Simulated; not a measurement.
ZnSnN2 in space group R-3m (No. 166; Zn on 3a, Sn on 3b, N on 6c) at seven volumes, plane-wave PAW r²SCAN, shape and atoms relaxed at each. One row is withheld.

```csv
V (Å³/atom),P (GPa),gap on the k-mesh (eV)
10.180,22.19,1.67
10.515,13.51,1.54
10.851,6.18,1.41
11.187,0.00,1.19
11.522,-5.21,0.95
11.858,?,?
12.193,-13.27,0.52
```

**Question.** Fit the shown pressures and predict the withheld one.

**Answer.** Third-order Birch–Murnaghan: P = (3/2)B₀(x^(7/2) − x^(5/2))[1 + (3/4)(B′ − 4)(x − 1)] with x = (V₀/V)^(2/3). Least squares on the six rows gives V₀ = 11.187 Å³/atom, B₀ = 188.5 GPa, B′ = 4.69. At V = 11.858, x = 0.9619 and P = -9.58 GPa. The run itself gave -9.60 GPa.

**Question.** Do the same for the gap.

**Answer.** A parabola in y = ln(V/V₀) gives E_g = 1.19 + (-6.6)y + (-15)y² eV; at y = 0.0583 that is 0.75 eV. The run gave 0.73 eV.

The start of the workflow was typed in or built on a structure type; neither database checked (COD, Materials Project) lists it. Its standing as an ambient phase is unchecked. Symmetry was held in the r²SCAN relaxation; whether a distortion lowers the energy is not shown. Its formation energy is positive at this level, so the cell may be metastable or incomplete. Scalar-relativistic: spin–orbit coupling is off unless named, which matters more the heavier the elements.

Potentials: the later of the program's two PAW sets.
